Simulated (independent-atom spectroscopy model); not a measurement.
# X-ray reflectivity of ZnO / Si

Model calculation of the specular X-ray reflectivity by Parratt recursion with Névot-Croce roughness and Henke factors; no beam divergence or background; θ is the grazing angle of incidence, not 2θ. Photon energy 10000 eV; layers from the top.

```tsv
layer	density (g/cm³)	thickness (nm)	roughness of its top (nm)
ZnO	4.94	17.8	0.25
Si	2.33	substrate	0.45
```

(θ (°), log₁₀ R): (0.090, -0.04), (0.130, -0.06), (0.170, -0.09), (0.210, -0.18), (0.250, -0.41), (0.290, -1.11), (0.330, -1.68), (0.370, -1.50), (0.410, -1.75), (0.450, -2.39), (0.490, -2.56), (0.530, -2.29), (0.570, -2.37), (0.610, -2.78), (0.650, -3.29), (0.690, -3.00), (0.730, -2.85), (0.770, -3.02), (0.810, -3.48), (0.850, -3.73), (0.890, -3.40), (0.930, -3.32), (0.970, -3.52), (1.010, -3.98), (1.050, -4.06), (1.090, -3.76), (1.130, -3.72), (1.170, -3.94), (1.210, -4.37), (1.250, -4.34), (1.290, -4.09), (1.330, -4.07), (1.370, -4.31), (1.410, -4.68), (1.450, -4.60), (1.490, -4.39), (1.530, -4.39), (1.570, -4.63), (1.610, -4.94), (1.650, -4.85), (1.690, -4.67), (1.730, -4.69), (1.770, -4.91), (1.810, -5.17), (1.850, -5.09), (1.890, -4.94), (1.930, -4.97), (1.970, -5.18), (2.010, -5.39), (2.050, -5.31)

The reflectivity stays below one half from 0.25° on. Away from its ends the grid shows 10 minima deeper than 0.02 in log₁₀ R, and log₁₀ R is -5.3 at 2.05°.
